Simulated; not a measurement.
With the unnamed program at the LDA level (PAW), TaSe$_{2}$ in the trigonal phase (R-3m; Se on 6c, Ta on 3a) relaxes to a = 3.392 Å, c = 18.921 Å. Se has 3 nearest neighbours from 2.57 Å (trigonal pyramidal); Ta has 6 nearest neighbours from 2.57 Å (octahedral). Against the elements it lies at -0.81 eV/atom, with no fitted shifts.

Electronic character: metallic (no gap). Gap from LDA with spin–orbit coupling: none (metallic).

An equation-of-state fit gives a bulk modulus of 395 kbar. Bader charges are Se -0.73, Ta +1.45 e.

The workflow started from an entry of the Crystallography Open Database (COD), which files this formula under 5 space groups. Its standing as an ambient phase is unchecked. The cell was relaxed with LDA under the symmetry of its start; whether a distortion lowers the energy is not shown. No spin polarisation was allowed. A crystal of weakly bound layers computed without a dispersion correction: the cell and the soft elastic constants depend strongly on that. With an odd number of electrons in the cell and no spin polarisation, the count alone makes it a metal. The references are the lowest solids computed at this level, not always the standard phases. Scalar-relativistic: spin–orbit coupling is off unless named, which matters more the heavier the elements.

Potentials: the later of the program's two PAW sets.
